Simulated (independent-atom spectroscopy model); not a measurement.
Ion backscattering of CaYMg₆

Material: CaYMg₆, density 2.199 g/cm³ (from a DFT-relaxed cell). Simulated ion backscattering from a thin film (Rutherford cross sections with L'Ecuyer screening, mean atomic weights, no energy loss or resonances); ideal resolution, and atoms about as light as the ion give no peak.

Conditions: 3 MeV ⁷Li ions, scattering angle 120°.

```tsv
energy (keV)	assignment	relative intensity	kinematic factor	cross section (b/sr)
1226	Mg	52.1	0.4088	0.300
1763	Ca	25.7	0.5878	0.887
2366	Y	100.0	0.7888	3.46
```

Task: How do the shares of the listed intensity compare with the atomic fractions?

Result: Y: 56.3 % of the intensity, 12.5 % of the atoms; Mg: 29.3 % of the intensity, 75.0 % of the atoms; Ca: 14.4 % of the intensity, 12.5 % of the atoms. The Rutherford cross section grows roughly as Z².
